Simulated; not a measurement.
AlGa3As4:
```
CELL_PARAMETERS angstrom
      4.00757     0.00000     0.00000
      0.00000     4.00757     0.00000
      0.00000     0.00000    11.31147
ATOMIC_POSITIONS crystal
  Ga 0.00000 0.00000 0.75040
  As 0.50000 0.00000 0.87524
  Ga 0.50000 0.50000 0.00000
  As 0.00000 0.50000 0.12476
  Ga 0.00000 0.00000 0.24960
  As 0.50000 0.00000 0.37487
  Al 0.50000 0.50000 0.50000
  As 0.00000 0.50000 0.62513
```

Relaxed with PBEsol. Independent-particle spectrum: no excitons, no local fields, no scissors shift; 0.1 eV broadening; ε₁ of the summed bands alone.

Q: Tabulate the dielectric function from PBEsol (plane waves, PAW).

A: 

```tsv
E (eV)	ε₁ xx	ε₂ xx	ε₁ zz	ε₂ zz
0.0	13.28	0.00	13.23	0.00
0.3	13.43	0.00	13.38	0.00
0.6	14.02	0.01	13.94	0.01
0.9	14.80	0.96	14.79	0.89
1.2	15.10	1.48	15.11	1.46
1.5	16.09	1.83	16.04	1.84
1.8	18.35	2.50	18.17	2.51
2.1	22.07	8.64	22.77	8.59
2.4	15.34	13.44	15.03	13.48
2.7	12.35	12.44	12.60	12.18
3.0	11.69	11.10	11.80	11.09
3.3	12.91	10.52	12.76	10.60
3.6	17.90	12.73	18.13	12.95
3.9	19.29	26.14	21.00	26.66
4.2	-5.39	31.16	-8.25	29.73
4.5	-7.58	17.80	-6.70	17.15
4.8	-6.59	13.18	-6.51	13.19
5.1	-5.30	10.67	-5.12	10.60
5.4	-3.00	10.79	-2.54	10.89
5.7	-6.92	10.29	-7.11	10.47
6.0	-6.44	7.38	-6.46	7.36
6.3	-5.96	6.07	-5.92	5.99
6.6	-5.45	4.89	-5.44	4.94
6.9	-4.84	4.06	-4.88	4.00
7.2	-4.33	3.43	-4.31	3.34
7.5	-3.85	2.95	-3.75	2.92
7.8	-3.44	2.50	-3.27	2.59
8.1	-2.83	2.35	-2.97	2.50
8.4	-2.83	2.37	-2.79	2.33
8.7	-2.80	1.99	-2.82	2.01
9.0	-2.54	1.68	-2.52	1.67
9.3	-2.24	1.50	-2.23	1.49
9.6	-2.09	1.42	-2.02	1.41
9.9	-1.99	1.23	-2.00	1.27
10.2	-1.79	1.06	-1.79	1.07
10.5	-1.63	0.97	-1.64	0.97
10.8	-1.54	0.84	-1.51	0.84
11.1	-1.36	0.71	-1.35	0.73
11.4	-1.21	0.62	-1.20	0.62
11.7	-1.06	0.56	-1.05	0.58
12.0	-0.94	0.52	-0.93	0.53
```

Q: From ε at 2.2 eV (xx: 20.69 + 12.03i), find n, k, the normal reflectivity and the absorption coefficient.

A: n = 4.72, k = 1.273, R = 45 %, α = 2kE/ħc = 280000 cm⁻¹.

With all bands, ε∞ without local fields is 13.4 (xx = yy), 13.3 (zz). DFPT, with local fields, gives 12.7 (xx = yy), 12.6 (zz).

Space group P-4m2. The start of the workflow was typed in or built on a structure type; neither database checked (COD, Materials Project) lists it. Whether it is the stable phase at ambient conditions was not checked. The PBEsol relaxation kept the symmetry of its start; its stability against distortions is not shown here. Spin–orbit coupling is left out wherever it is not named.

Potentials: the earlier of the program's two PAW sets. The files were generated under PBE; for other functionals the program regenerates the frozen cores, and for LDA and PBEsol the local potential too.
